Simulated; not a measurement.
SiO$_{2}$:
```yaml
crystal:
  lattice:
    - [4.45094, 2.47204, 0.00000]
    - [-4.45094, 2.47204, 0.00000]
    - [-3.34044, 0.00000, 8.20097]
  atoms:
    - { symbol: Si, position: [0.34082, 0.96536, 0.31295] }
    - { symbol: Si, position: [0.65918, 0.03464, 0.68705] }
    - { symbol: Si, position: [0.96536, 0.34082, 0.18705] }
    - { symbol: Si, position: [0.03464, 0.65918, 0.81295] }
    - { symbol: O, position: [0.19436, 0.60027, 0.30254] }
    - { symbol: O, position: [0.80564, 0.39973, 0.69746] }
    - { symbol: O, position: [0.60027, 0.19436, 0.19746] }
    - { symbol: O, position: [0.39973, 0.80564, 0.80254] }
    - { symbol: O, position: [0.94207, 0.94207, 0.75000] }
    - { symbol: O, position: [0.05793, 0.05793, 0.25000] }
    - { symbol: O, position: [0.50000, 0.00000, 0.50000] }
    - { symbol: O, position: [0.00000, 0.50000, 0.00000] }
```

Relaxed with PBEsol. Special points in fractions of this cell's reciprocal vectors: Γ (0.000, 0.000, 0.000); C (0.340, 0.340, 0.000); C2 (-0.340, 0.660, 0.000); Y2 (-0.500, 0.500, 0.000); M2 (-0.500, 0.500, 0.500); D (-0.306, 0.694, 0.500); D2 (0.306, 0.306, 0.500); A (0.000, 0.000, 0.500); L2 (0.000, 0.500, 0.500); V2 (0.000, 0.500, 0.000).

Task: List the band energies nearest the valence-band maximum at these points for the unnamed program at the PBEsol level (PAW).

Result: In eV from the valence-band maximum; about four levels below and three above (degenerate sets whole), none deeper than 8.9 eV; points with the same levels are listed once.

```csv
k,below,above
Γ,-0.39 -0.26 0.00 0.00,5.68 7.94 8.57
C,-0.85 -0.70 -0.37 -0.21,8.65 8.74 8.91
Y2,-0.67 -0.57 -0.49 -0.02,7.90 8.64 8.64
M2,-0.66 -0.66 -0.34 -0.34,8.12 8.12 9.20 9.20
D,-0.78 -0.78 -0.30 -0.30,8.63 8.63 9.02 9.02
A,-0.46 -0.46 -0.08 -0.08,6.56 6.56 8.99 8.99
L2,-0.69 -0.60 -0.44 -0.07,7.91 8.65 8.82
V2,-0.70 -0.58 -0.44 -0.28,8.03 8.46 9.11
```

Space group C2/c. The workflow started from a Materials Project entry (that database holds measured and hypothetical structures alike); the Crystallography Open Database files this formula in space group No. 15, but the cells were not matched. It is not the phase usual at ambient conditions (space group No. 92, 152, 154). The cell was relaxed with PBEsol under the symmetry of its start; of distortions, only those at the zone centre were tested.

Potentials: the later of the program's two PAW sets.
